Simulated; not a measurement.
A run. Input:

Input:
```yaml
crystal:
  lattice:
    - [-1.5775, 1.5775, 1.5775]
    - [1.5775, -1.5775, 1.5775]
    - [1.5775, 1.5775, -1.5775]
  atoms:
    - { symbol: W, position: [0.0, 0.0, 0.0] }
kpoints:
  mp_grid: { grid: [18, 18, 18] }
basis: { xc_grid: 2 }
hamiltonian:
  xc: pbesol
  pseudopotentials: { kind: paw }
scf:
  occupations: { method: gaussian, width: 0.1 }
relax:
  f_tol: 0.01
  max_steps: 60
  cell: { stress_tol: 0.015 }
output: { eigenvalues: true }
```

Output (shortened):

```
Pseudopotential: W, paw, valence charge 14
Functional definition: PBEsol
Crystal: 1 atoms, lattice volume = 15.702 Å³
Basis set: ecut = 420 eV, 321 PW (Γ), exchange–correlation on 40×40×40 points (8 copies of the dense FFT grid, shifted against one another)
Bands: 11, of which v1, the nominal top of the filled ones, is band 7 counted from 1 (6 counted from 0)
Symmetry: 48 space group operations
Space group: Im-3m (ITA 229), of the structure as read, at distance tolerance 2.5e-5 Å
k-points: 195 of 5832
SCF iter   1: F=—  HF=-10256.562749 eV  |F-HF|=—  |Δ(HF+E_count)|=         —  Δρ=1.91e-3  dr2=1.08e-4  ethr=1.77e-3  ⟨swp⟩=5.0  Hψ=11250  notcnv=0
preconditioner: auto → none
SCF iter   2: F=—  HF=-10256.562544 eV  |F-HF|=—  |Δ(HF+E_count)|=   2.05e-4  Δρ=1.02e-3  dr2=3.64e-5  ethr=7.69e-7  ⟨swp⟩=2.1  Hψ=4869  notcnv=0
SCF iter   3: F=—  HF=-10256.562587 eV  |F-HF|=—  |Δ(HF+E_count)|=   4.33e-5  Δρ=3.07e-4  dr2=1.29e-5  ethr=2.60e-7  ⟨swp⟩=2.0  Hψ=3317  notcnv=0
SCF iter   4: F=—  HF=-10256.562582 eV  |F-HF|=—  |Δ(HF+E_count)|=   5.58e-6  Δρ=9.99e-5  dr2=1.30e-6  ethr=9.23e-8  ⟨swp⟩=2.9  Hψ=3328  notcnv=0
SCF iter   5: F=—  HF=-10256.562581 eV  |F-HF|=—  |Δ(HF+E_count)|=   5.85e-7  Δρ=3.08e-5  dr2=1.10e-7  ethr=9.26e-9  ⟨swp⟩=3.0  Hψ=3499  notcnv=0
SCF iter   6: F=-10256.562581 eV  HF=-10256.562581 eV  |F-HF|=1.65e-9  |Δ(HF+E_count)|=   5.33e-8  Δρ=4.19e-6  dr2=1.96e-9  ethr=7.14e-10  ⟨swp⟩=4.8  Hψ=7837  notcnv=0
SCF 1 converged in 6 iterations: F = -10256.562581 eV  dr2 = 1.96e-9
relax step   1: F+E_penalty+E_count = -10256.56258120 eV  Δ(F+E_penalty+E_count) = +0.000e0 eV  max|allowed force component| = 0.000e0 eV/Å  Δτ_max = 0.0000 Å  P = -0.200 GPa  Ω = 15.702 Å³  (6 SCF iters, dr2 threshold 1.00e-7 eV, accepted)
Crystal: 1 atoms, lattice volume = 15.667 Å³
iter 1 solved again at ethr=5.28e-9 eV; its pass at ethr=3.10e-3 eV (dr2=7.39e-7 eV) is discarded
SCF iter   1: F=—  HF=-10256.562558 eV  |F-HF|=—  |Δ(HF+E_count)|=         —  Δρ=8.01e-5  dr2=2.41e-7  ethr=5.28e-9  ⟨swp⟩=2.2  Hψ=14320  notcnv=0
preconditioner: auto → none
SCF iter   2: F=-10256.562557 eV  HF=-10256.562557 eV  |F-HF|=7.09e-8  |Δ(HF+E_count)|=   4.67e-7  Δρ=4.02e-5  dr2=5.83e-8  ethr=7.12e-10  ⟨swp⟩=3.0  Hψ=7576  notcnv=0
SCF 2 converged in 2 iterations: F = -10256.562557 eV  dr2 = 5.83e-8
relax step   2: F+E_penalty+E_count = -10256.56255731 eV  Δ(F+E_penalty+E_count) = +2.389e-5 eV  max|allowed force component| = 0.000e0 eV/Å  Δτ_max = 0.0000 Å  P = +0.543 GPa  Ω = 15.667 Å³  energy of the carried Pulay correction = +1.392e-5 eV  (2 SCF …
Crystal: 1 atoms, lattice volume = 15.693 Å³
iter 1 solved again at ethr=2.10e-9 eV; its pass at ethr=3.10e-3 eV (dr2=2.94e-7 eV) is discarded
SCF iter   1: F=—  HF=-10256.562592 eV  |F-HF|=—  |Δ(HF+E_count)|=         —  Δρ=2.00e-5  dr2=1.91e-8  ethr=2.10e-9  ⟨swp⟩=2.3  Hψ=14341  notcnv=0
preconditioner: auto → none
SCF iter   2: F=—  HF=-10256.562591 eV  |F-HF|=—  |Δ(HF+E_count)|=   6.90e-7  Δρ=9.15e-6  dr2=3.44e-9  ethr=1.37e-10  ⟨swp⟩=2.9  Hψ=3423  notcnv=0
SCF iter   3: F=—  HF=-10256.562591 eV  |F-HF|=—  |Δ(HF+E_count)|=   3.05e-9  Δρ=1.19e-6  dr2=6.34e-11  ethr=2.45e-11  ⟨swp⟩=2.0  Hψ=2340  notcnv=0
SCF iter   4: F=—  HF=-10256.562591 eV  |F-HF|=—  |Δ(HF+E_count)|=  5.09e-11  Δρ=2.00e-7  dr2=1.45e-12  ethr=4.53e-13 (applied; sched 1.00e-12)  ⟨swp⟩=2.0  Hψ=3413  notcnv=0
SCF iter   5: F=-10256.562591 eV  HF=-10256.562591 eV  |F-HF|=1.82e-12  |Δ(HF+E_count)|=  7.28e-12  Δρ=1.34e-8  dr2=8.96e-15  ethr=1.00e-12  ⟨swp⟩=4.7  Hψ=7119  notcnv=0
SCF 3 converged in 5 iterations: F = -10256.562591 eV  dr2 = 8.96e-15
relax step   3: F+E_penalty+E_count = -10256.56259095 eV  Δ(F+E_penalty+E_count) = -9.753e-6 eV  max|allowed force component| = 0.000e0 eV/Å  Δτ_max = 0.0000 Å  P = -0.001 GPa  Ω = 15.693 Å³  energy of the carried Pulay correction = +3.745e-6 eV  (5 SCF iters, accepted)
Crystal: 1 atoms, lattice volume = 15.693 Å³
iter 1 solved again at ethr=4.61e-8 eV; its pass at ethr=3.10e-3 eV (dr2=6.46e-6 eV) is discarded
SCF iter   1: F=—  HF=-10256.562588 eV  |F-HF|=—  |Δ(HF+E_count)|=         —  Δρ=1.54e-6  dr2=6.10e-11  ethr=4.61e-8  ⟨swp⟩=3.0  Hψ=17425  notcnv=0
preconditioner: auto → none
SCF iter   2: F=—  HF=-10256.562587 eV  |F-HF|=—  |Δ(HF+E_count)|=   2.87e-7  Δρ=5.96e-7  dr2=6.88e-12  ethr=4.36e-13 (applied; sched 1.00e-12)  ⟨swp⟩=3.6  Hψ=4705  notcnv=0
SCF iter   3: F=-10256.562587 eV  HF=-10256.562587 eV  |F-HF|=3.64e-12  |Δ(HF+E_count)|=  5.46e-12  Δρ=2.04e-7  dr2=7.72e-13  ethr=1.00e-12  ⟨swp⟩=5.7  Hψ=9375  notcnv=0
SCF 4 converged in 3 iterations: F = -10256.562587 eV  dr2 = 7.72e-13
relax step   4: F+E_penalty+E_count = -10256.56258740 eV  Δ(F+E_penalty+E_count) = +3.558e-6 eV  max|allowed force component| = 0.000e0 eV/Å  Δτ_max = 0.0000 Å  P = -0.001 GPa  Ω = 15.693 Å³  stress off target by 9.51e-4 GPa  SCF on the basis re-selected at …
basis re-selected at this cell: Δ(F+E_penalty+E_count) = +3.558e-6 eV, ΔP =  0.000 GPa vs the last step
SCF converged after 3 iterations
Stability not checked: this state was not tested for a lower state beside it, because too few of the mixer's solves of this state at the end of the SCF gave a …
Free energy (F): -10256.562587 eV
Harris-Foulkes:  -10256.562587 eV  (|F-HF|=3.64e-12)
Internal energy: -10256.559161 eV  (E = F + TS)
E sigma→0 (E₀):  -10256.560874 eV
Entropy (-TS):   -0.003426 eV (-3.426 meV/atom)
Fermi energy:    22.699845 eV
--- Per-component energies (eV) ---
  E_band       = -80.046404
  E_kinetic    = 450.740453
  E_local      = -594.155390  (includes V_loc(G=0)·N_el)
  E_nonlocal   = 3.032998
  E_hartree    = 213.197013
  E_xc         = -265.432287
  E_vxc        = -238.907583  (∫ρ·V_xc dr)
  E_paw        = -8436.079980  (= ΣΔE_a)
  E_vpaw       = -127.150851  (= ΣTr[D̂ρ^β])
  E_aug_tail   = -0.000058  (compensation charges beyond the density's cutoff)
  E_ewald      = -1628.083701
  E_core_change = 0.221792  (= ΣΔE_core)
  E_smearing   = -0.003426  (= −TS)
  E_closure    = 0.000000  (closes the sum)
  Σ components = -10256.562587   (vs F -10256.562587, Δ=0.00e0)
  [band-id]    e_kinetic+e_local+e_nonlocal+2·e_hartree+e_vxc+e_vpaw+e_augmentation_tail = -80.046405   (vs E_band -80.046404, Δ=-4.68e-7)
--- Forces (eV/Å), atoms counted from 1 ---
  atom   1  W      0.00000000     0.00000000     0.00000000
  max |Σ_I F_I| component: 0.0 eV/Å
--- Stress (GPa, compression-positive) ---
       -0.000951       0.000000       0.000000
        0.000000      -0.000951       0.000000
        0.000000       0.000000      -0.000951
  P = ⅓ Tr σ = -0.0010 GPa (-0.010 kbar)
--- Band table (eV; the first three rows and the last of 195) ---
  k-point 0: bands = ["-51.3599", "-14.9348", "-14.9348", "-14.9348", "13.0098", "21.4473", "21.4473", "21.4473", "24.9559", "24.9559", "37.2527"]
  k-point 1: bands = ["-51.3557", "-14.9787", "-14.9484", "-14.9350", "13.1620", "21.3546", "21.4275", "21.5946", "24.8055", "24.9573", "37.3829"]
  k-point 2: bands = ["-51.3434", "-15.1037", "-14.9874", "-14.9357", "13.6013", "21.0986", "21.3401", "22.0315", "24.4846", "24.9688", "37.7114"]
  k-point 194: bands = ["-51.1130", "-15.8716", "-15.8716", "-15.8716", "16.7718", "16.7718", "27.9505", "27.9505", "27.9505", "31.0381", "31.0381"]
--- Relaxed structure (3 steps of the walk, 2 accepted, 1 SCFs on fresh bases) ---
  F+E_penalty+E_count = -10256.56258740 eV   max|allowed force component| = 0.000e0 eV/Å   (the final SCF, on the basis selected at the relaxed cell)
  cell:  # Å, volume = 15.6929 Å³
    - [-1.5771792945459828, 1.5771792945459828, 1.5771792945459828]
    - [1.5771792945459828, -1.5771792945459828, 1.5771792945459828]
    - [1.5771792945459828, 1.5771792945459828, -1.5771792945459828]
  atoms:
    - { symbol: W, position: [0.0, 0.0, 0.0] }
```

Cost: about 9 core-seconds (a rough figure) on shared cores.

The PBEsol relaxation kept the symmetry of its start. No spin polarisation was allowed. Spin–orbit coupling is left out wherever it is not named.

Potentials: the later of the program's two PAW sets.

The program is a plane-wave DFT code.
